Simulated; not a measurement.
GaCuSe$_{2}$, in the lowest among the structures calculated here: I-42d (No. 122), tI16, chalcopyrite type; a = b = 5.672 Å, c = 11.263 Å, α = β = γ = 90.00°; Cu 4a (0.000, 0.000, 0.000); Ga 4b (0.000, 0.000, 0.500); Se 8d (0.250, 0.256, 0.375). Calculation: PBE (plane waves to 420 eV, PAW, scalar-relativistic). Element references, the lowest calculated here: Cu (Fm-3m), Se (P3₁21), Ga (Cmce).

Total energies (eV/atom, σ → 0; comparable only within this code, potentials and settings):

```csv
phase,E (eV/atom)
GaCuSe2 (I-42d),-5337.066
Cu (Fm-3m),-6625.175
Se (P3₁21),-5469.079
Ga (Cmce),-3783.021
```

**Question.** What is the formation energy of this I-42d form of GaCuSe2 from the elements?

**Answer.** E_f = -5337.066 − [1 × (-3783.021) + 1 × (-6625.175) + 2 × (-5469.079)] / 4 = -0.48 eV/atom (-1.9 eV per formula unit).

Static energies, no anion corrections, no zero-point energy. Values are rounded to 0.01 eV/atom. The compounds carry no spin polarisation.
